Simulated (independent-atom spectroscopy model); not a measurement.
Calculated: angle-resolved photoelectron peak ratio of a uniform film on a substrate, with effective attenuation lengths from TPP-2M inelastic mean free paths (nominal band gaps) corrected for elastic scattering by the single-scattering albedo, Dirac-Hartree-Slater cross sections, magic-angle geometry in the dipole approximation. Angles are from the surface normal. Film SrTiO₃ (4.69 g/cm³) on GaN (6.15 g/cm³), photon energy 9251.7 eV, peaks Ti 1s (film) and Ga 2s (substrate).

Attenuation lengths: 6.04 nm for the film peak in the film, 10.4 nm for the substrate peak in the film and 9.61 nm in the substrate.

Question: The model is R = R∞·[1 − exp(−d/(L_f cos θ))]/exp(−d/(L_s cos θ)), with L_f and L_s the lengths of the film and substrate peaks in the film, and R∞ = 0.9816 the ratio of the two bulk signals. How thick is the film?

```csv
emission angle (°),film/substrate ratio
0,2.08
10,2.12
20,2.26
30,2.54
40,3.05
45,3.46
50,4.05
55,4.96
```

Answer: d = 10 nm. At normal emission 1 − exp(−d/L_f) = 0.809 and exp(−d/L_s) = 0.382, which gives R ≈ 2.08.
